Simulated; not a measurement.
Na2Te: stable or not

It comes from a database structure that was distorted and then relaxed.

All numbers below come from DFT PBE, scalar-relativistic, plane waves, PAW. Settings of the last relaxation (3-atom cell): 420 eV, 6×6×6 k points, Gaussian smearing of 0.02 eV, no spin polarisation.

Space group Fm-3m (No. 225). a = 7.328 Å, b = 7.328 Å, c = 7.328 Å, α = 90.00°, β = 90.00°, γ = 90.00°
```
atom  site  symmetry       x       y       z
  Na    8c      -43m  0.2500  0.2500  0.7500
  Te    4a      m-3m  0.0000  0.0000  0.0000
```

The zero of energy is the elements' standard structures at the same level; no fitted shifts are applied.

Task: These tests were run: energy against the elements; random kick, then relaxation without symmetry; phonons on a 2×2×2 q mesh. What do they show?

Result:

| test | result |
| --- | --- |
| energy against the elements | −0.940 eV/atom |
| random kick, then relaxation without symmetry | returns |
| phonons on a 2×2×2 q mesh | no imaginary mode on the mesh |

It fails none of these tests. Competing phases weren't compared here.

Spin–orbit coupling, which can matter for Te, is left out. The reference form of Te is held partly by dispersion forces, which this level lacks. The kick test ran on a coarse mesh. The run for the phonons used a 6×6×6 k mesh.

Wall time of the runs, where recorded: PBE single point (3 atoms), 4.1 s; PBE cell relaxation (2 runs, 3 atoms), 3.9 to 31 s each; PBE phonon run, 2.2 min. They ran on one thread of Intel Xeon at 2.7 GHz. This isn't a like-for-like benchmark. The hosts were shared, so the times are rough. The program was a development build.
